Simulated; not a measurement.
Starting structure, 1 O3 a cell, upright, over a top Cu site (Cu, Fm-3m (No. 225), (1 1 1) face):

```yaml
crystal:
  lattice:
    - [5.03937, 0.00000, 0.00000]
    - [-2.51968, 4.36422, 0.00000]
    - [0.00000, 0.00000, 24.36213]
  atoms:
    - { symbol: Cu, position: [0.33333, 0.16667, 0.32838] }
    - { symbol: Cu, position: [0.33333, 0.66667, 0.32838] }
    - { symbol: Cu, position: [0.83333, 0.16667, 0.32838] }
    - { symbol: Cu, position: [0.83333, 0.66667, 0.32838] }
    - { symbol: Cu, position: [0.66667, 0.33333, 0.41342] }
    - { symbol: Cu, position: [0.66667, 0.83333, 0.41342] }
    - { symbol: Cu, position: [0.16667, 0.33333, 0.41342] }
    - { symbol: Cu, position: [0.16667, 0.83333, 0.41342] }
    - { symbol: Cu, position: [0.00000, 0.50000, 0.49846] }
    - { symbol: Cu, position: [0.00000, 0.00000, 0.49846] }
    - { symbol: Cu, position: [0.50000, 0.50000, 0.49846] }
    - { symbol: Cu, position: [0.50000, 0.00000, 0.49846] }
    - { symbol: O, position: [0.99737, 0.49294, 0.69251] }
    - { symbol: O, position: [0.94402, 0.35005, 0.64304] }
    - { symbol: O, position: [0.00000, 0.50000, 0.60026] }
```

These are results of DFT PBE+D3(BJ), scalar-relativistic, plane waves, PAW, not measurements. Plane waves to 420 eV, a k mesh through Γ of 4×4×1 on the computed 15-atom cell and Gaussian smearing (0.10 eV); no spin polarisation. The cell repeats along c with a dipole correction in the vacuum.

Atoms 1, 2, 3, 4 (counted from 1) are held. The cell is fixed. Force threshold 0.04 eV/Å.

```
step E − E_final (eV) largest force (eV/Å)
   1             1.993                 3.861
   2             1.800                 2.887
   3             1.555                 1.401
   4             1.336                 1.063
   5             1.224                 0.934
   6             1.140                 0.392
   7             1.048                 0.569
   8             0.888                 0.712
   9             0.661                 0.804
  10             0.432                 0.860
  11             0.324                 0.493
  12             0.260                 0.499
  13             0.226                 0.159
  14             0.206                 0.503
  15             0.187                 0.708
  16             0.159                 0.296
  17             0.127                 0.101
  18             0.095                 0.073
  19             0.068                 0.109
  20             0.050                 0.177
  21             0.034                 0.100
  22             0.023                 0.153
  23             0.017                 0.057
  24             0.010                 0.207
  25             0.002                 0.130
  26             0.001                 0.141
  27             0.000                 0.011
  28             0.000                 0.011
```

Question: What is the final structure?

Answer:
```xyz
15
Lattice="5.0394 0.0000 0.0000 -2.5197 4.3642 0.0000 0.0000 0.0000 24.3621" Properties=species:S:1:pos:R:3 pbc="T T T"
Cu    1.2598    0.7274    8.0000
Cu    0.0000    2.9095    8.0000
Cu    3.7795    0.7274    8.0000
Cu    2.5197    2.9095    8.0000
Cu    2.5339    1.4574   10.0731
Cu    1.2711    3.6450   10.0727
Cu   -0.0131    1.4457   10.1158
Cu   -1.2692    3.6300   10.0890
Cu   -1.2557    2.1359   12.2807
Cu   -0.0347    0.0220   12.2783
Cu    1.2893    2.1960   12.0569
Cu    2.5589    0.0190   12.0966
O    -1.4804    0.5973   14.9899
O    -0.6365    1.0846   14.2009
O    -1.1570    3.6944   13.3462
```

The end is the local minimum or symmetric point that this start leads to. The slab is only 4.1 Å thick, so the energy isn't converged with thickness.

Spin polarisation was left out, and a magnetic state may lie lower.

Cost: 1 run of about 77 core-minutes, on Arm Neoverse V1 (shared hosts).